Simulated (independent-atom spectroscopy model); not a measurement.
Simulated ion backscattering from a thin film (Rutherford cross sections with L'Ecuyer screening, mean atomic weights, no energy loss or resonances); ideal resolution, and atoms about as light as the ion give no peak. Conditions: 3 MeV ⁷Li ions, scattering angle 150°.

**Question.** Every element of the compound shows at least one peak. Which elements are present, and in what ratio?

```tsv
energy (keV)	relative intensity
1667	74.7
2058	100.0
```

In this model the signal per atom, relative to the largest, is 0.448 for the peak at 1667, 1.00 for the peak at 2058.

**Answer.** Sc₅Ga₃. Assignments: 1667 Sc, 2058 Ga. Intensity over signal per atom gives Sc 74.7/0.448 ≈ 170, Ga 100.0/1.00 ≈ 100, in the ratio 5 : 3.
